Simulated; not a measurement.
Ba (nearly bcc (W type), Fmmm) at seven volumes, r²SCAN in a plane-wave PAW code, shape and atoms relaxed at each. One row is withheld.

```
V (Å³/atom)  P (GPa)
-----------  -------
59.245          0.94
61.198          0.60
63.151          0.29
65.104          0.01
67.058             ?
69.011         -0.46
70.964         -0.66
```

Fit the shown pressures and predict the withheld one.

P = (3/2)B₀(x^(7/2) − x^(5/2))[1 + (3/4)(B′ − 4)(x − 1)] with x = (V₀/V)^(2/3). Least squares on the six rows gives V₀ = 65.194 Å³/atom, B₀ = 8.7 GPa, B′ = 2.60. At V = 67.058, x = 0.9814 and P = -0.24 GPa. The run itself gave -0.24 GPa.

The cell lies within 0.08 Å of space group Im-3m (bcc (W type)), so the lower symmetry may be a remainder of the relaxation. The r²SCAN relaxation kept the symmetry of its start. Spin–orbit coupling is left out wherever it is not named.

Potentials: the earlier of the program's two PAW sets. The files were generated under PBE; for other functionals the program regenerates the frozen cores, and for LDA and PBEsol the local potential too.
